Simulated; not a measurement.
# Na₂ThAs₂O₈: a ladder of calculations

Cell of run 1: a measured structure from the Crystallography Open Database (COD).

```cif
data_Na2ThAs2O8
_symmetry_space_group_name_H-M 'Fddd:1'
_symmetry_Int_Tables_number 70
_cell_length_a 7.0425
_cell_length_b 12.3268
_cell_length_c 18.2185
_cell_angle_alpha 90.000
_cell_angle_beta 90.000
_cell_angle_gamma 90.000
loop_
_atom_site_label
_atom_site_type_symbol
_atom_site_symmetry_multiplicity
_atom_site_Wyckoff_symbol
_atom_site_fract_x
_atom_site_fract_y
_atom_site_fract_z
Na Na 16 g 0.5000 0.5000 0.3575
Th Th 8 a 0.0000 0.0000 0.0000
As As 16 g 0.5000 0.5000 0.1792
O11 O 32 h 0.8255 0.5343 0.6201
O19 O 32 h 0.5463 0.6034 0.2359
```

One atom of each set is listed; the run and its k-mesh use a cell of 26 atoms with edges of 11.00, 9.77, 7.10 Å.

Relaxed positions (PBE, cell held):

Na (0.5000, 0.5000, 0.3571)
Th (0.0000, 0.0000, 0.0000)
As (0.5000, 0.5000, 0.1801)
O11 (0.8221, 0.5336, 0.6204)
O19 (0.5419, 0.6050, 0.2387)

All runs are DFT with the program (plane waves and PAW, scalar-relativistic unless spin–orbit coupling is named, Γ-centred meshes, Fermi–Dirac smearing where given) in this cell.

Run 1: PBE, atoms as given; 420 eV, 4×4×4 k-points, smearing 0.02 eV.
Run 2: PBE, atoms relaxed; 420 eV, 4×4×4 k-points, smearing 0.02 eV.
Run 3: r2SCAN, at the relaxed atoms; 500 eV, 4×4×4 k-points, smearing 0.02 eV.
Run 4: PBEsol, at the relaxed atoms; 420 eV, 4×4×4 k-points, smearing 0.02 eV.

```
run   Na V_zz (η)   Th V_zz (η)   As V_zz (η)  O11 V_zz (η)  O19 V_zz (η)
  1  -1.27 (0.46)  -33.0 (0.29)  -2.54 (0.91)  11.33 (0.14)  11.83 (0.14)
  2  -1.32 (0.37)  -30.6 (0.72)   2.59 (0.94)  12.05 (0.12)  12.45 (0.14)
  3  -1.40 (0.35)  -31.0 (0.78)  -2.74 (0.99)  12.34 (0.10)  12.67 (0.15)
  4             ?             ?             ?             ?             ?
```

V_zz in 10²¹ V/m².

(1) Estimate the row of run 4.

Answers

(1) Na: -1.24 (0.38); Th: -31.1 (0.70); As: 2.67 (0.91); O11: 11.84 (0.12); O19: 12.26 (0.14). It lies nearest to run 2, from whose tensors on these sites it differs by 0.46 at most (largest principal value of the difference, on Th). Taken one at a time, the positions of the atoms (as given or relaxed) move the tensors on these sites by up to 7.40 (largest principal value of the change, on Th), the functional (between the two that differ most) by 1.32 (Th). On some sites the largest principal value moves to another axis from run to run, and the sign of V_zz can flip with it. On As η is near 1, so the change of sign is little more than a relabelling of axes.

Leaving out spin–orbit coupling shifts gradients on Th by tens of per cent. In runs 1, 3, 4 the atoms aren't at the calculated equilibrium (largest force 1.0, 0.69, 0.29 eV/Å). The cell isn't the equilibrium one in run 1 (calculated pressure 5 GPa), and the entry's cell may itself be off.

Run times: 4 timed runs behind this (inputs of 26 atoms) took 67 s to 3.7 min of wall time each, on one thread of Intel Xeon Platinum 8559C (Emerald Rapids). Launch command: `dft run input.yaml --threads 1 --pin off --max-ram 3072MiB --backend cpu --events-out ev --progress --plain --runs-dir out`. The hosts were shared, so the times are rough. The program was a development build.
